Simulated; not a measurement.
HgI2 (space group P4_2/nmc)

```
CELL_PARAMETERS angstrom
      4.41365     0.00000     0.00000
      0.00000     4.41365     0.00000
      0.00000     0.00000    12.34450
ATOMIC_POSITIONS crystal
  Hg 0.00000 0.00000 0.50000
  Hg 0.50000 0.50000 0.00000
  I  0.50000 0.00000 0.14420
  I  0.50000 0.00000 0.64420
  I  0.00000 0.50000 0.35580
  I  0.00000 0.50000 0.85580
```

The slice is a (010) plane (indices of the conventional cell) through the point (0.500, 0.000, 0.144) (fractional), spanned by u = [100] and v = [001] in vectors of this cell: u (4.41 Å) and v (12.34 Å, at 90° to u). It covers one period; positions are fractions (u, v).

Level of theory: PBE-D3(BJ) (plane waves to 420 eV, PAW, scalar-relativistic). k mesh 8×8×3. Near the nuclei the fields are pseudised (PAW); where an atom keeps semicore shells as valence, they peak there. HgI2 was relaxed with its symmetry unable to fall. Spin-orbit coupling is left out, though Hg and I are heavy.

Q: Predict the map of the electrostatic potential energy of an electron, from the cell's mean on the slice.

A: 
```tsv
v \ u	0.00	0.11	0.22	0.33	0.44	0.56	0.67	0.78	0.89
0.88	2.2	2.9	4.1	4.9	5.2	5.2	4.9	4.1	2.9
0.75	4.8	4.8	5.0	5.2	5.3	5.3	5.2	5.0	4.8
0.62	2.7	3.3	4.3	4.9	5.2	5.2	4.9	4.3	3.3
0.50	x	x	x	1.1	3.3	3.3	1.1	x	x
0.38	2.2	2.1	-1.9	x	x	x	x	-1.9	2.1
0.25	4.8	4.5	3.7	2.0	-0.2	-0.2	2.0	3.7	4.5
0.12	2.7	3.4	4.4	4.8	4.9	4.9	4.8	4.4	3.4
0.00	x	x	x	2.6	5.1	5.1	2.6	x	x
```

Values: electrostatic potential energy of an electron, from the cell's mean, in eV. Points within 1 Å of a nucleus are blanked (x), as the pseudised field means little there. Values under -3 eV are set to -3. The zero, the cell's mean, hangs on the PAW cores.
